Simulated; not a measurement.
Q: RuS₂ in space group Pa-3 (No. 205; Ru on 4a, S on 8c) is relaxed with HSE06 (plane waves, PAW). What lattice parameters of the conventional cell result?

A: a = 5.599 Å.

Q: Give the free coordinates with the occupied sites.

A: In one choice of origin and axes:

| atom | site | symmetry | x | y | z |
|---|---|---|---|---|---|
| Ru | 4a | .-3. | 0.0000 | 0.0000 | 0.0000 |
| S | 8c | .3. | 0.3899 | 0.3899 | 0.3899 |

Q: Is it a metal or does it have a gap at this level?

A: A gap of 1.97 eV, indirect.

Symmetry was held in the HSE06 relaxation. The run is not spin-polarised. The hybrid was solved on a coarse mesh, the path and, where they were found, the r²SCAN edge points; its band edges are the extreme levels among these. Spin–orbit coupling is left out wherever it is not named.

Potentials: the later of the program's two PAW sets.
